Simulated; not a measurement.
## CrPdO2, first-principles data

CrPdO₂:
```xyz
4
Lattice="1.4711 0.8494 6.0150 -1.4711 0.8494 6.0150 0.0000 -1.6987 6.0150" Properties=species:S:1:pos:R:3 pbc="T T T"
Cr     0.0000     0.0000     9.0225
Pd     0.0000     0.0000     0.0000
O      0.0000     0.0000    16.0348
O      0.0000     0.0000     2.0102
```
The run is spin-polarised; directions of the spins, atom by atom: ↑ 0 0 0.

Space group R-3m (No. 166); conventional cell a = b = 2.9423 Å, c = 18.0451 Å, α = β = 90.00°, γ = 120.00°.

Method: r²SCAN (plane waves, PAW). Structure relaxed to zero pressure with the same functional. Other levels are named where they apply.

**Cell and energy**

```yaml
volume_per_atom: 11.27 Å³
density: 7.01 g/cm³
Formation energy from the elements (no fitted shifts): -1.67 eV/atom
```

**Electronic structure**

```yaml
electronic_character: metallic (no gap)
Density of states at the Fermi level: 0.13 states/eV per atom (mean over ±0.08 eV)
```

**Magnetism**

```yaml
magnetic_order: ferromagnetic
net_moment: 0.75 μB per atom
```

The workflow started from a Materials Project entry (that database holds measured and hypothetical structures alike); the Crystallography Open Database copy checked does not list it. Its standing as an ambient phase is unchecked. Symmetry was held in the r²SCAN relaxation; its stability against distortions is not shown here. Magnetic state: ferromagnetic, the only order run, not a proven ground state. Other orbital occupations within this spin state were not tried. No Hubbard U is applied. For itinerant 3d metals, meta-GGAs of the SCAN family and hybrids are commonly reported to give too large moments. The compound may be a true metal, but semilocal functionals without U, or a wrong spin order, can also close a gap. The references are the lowest solids computed at this level, not always the standard phases (solids in place of the gases). Scalar-relativistic: spin–orbit coupling is off unless named, which matters more the heavier the elements.

Potentials: the later of the program's two PAW sets.
